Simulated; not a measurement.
Consider the following.

Ir3W:
```xyz
4
Lattice="3.8559 0.0000 0.0000 0.0000 3.8559 0.0000 0.0000 0.0000 3.8559" Properties=species:S:1:pos:R:3 pbc="T T T"
Ir     0.0000     1.9279     1.9279
Ir     1.9279     1.9279     0.0000
Ir     1.9279     0.0000     1.9279
W      0.0000     0.0000     0.0000
```

This is the PBEsol-relaxed structure.

Q: All from DFT-PBEsol with PAW potentials, unless another level is named. Predict the formation energy from the elements (no fitted shifts).

A: -28 kJ/mol of atoms.

Q: Next, the density of states at the Fermi level?

A: 0.69 states/eV per atom (mean over ±0.08 eV).

Space group Pm-3m (Cu3Au type). The cell is a constructed one: a structure type filled with these elements; neither database checked (COD, Materials Project) lists it. COD files the formula under space group No. 194. Whether it is the stable phase at ambient conditions was not checked. The PBEsol relaxation kept the symmetry of its start; its stability against distortions is not shown here. No spin polarisation was allowed. The references are the lowest solids computed at this level, not always the standard phases. Spin–orbit coupling is left out wherever it is not named.

Potentials: the earlier of the program's two PAW sets. The files were generated under PBE; for other functionals the program regenerates the frozen cores, and for LDA and PBEsol the local potential too.
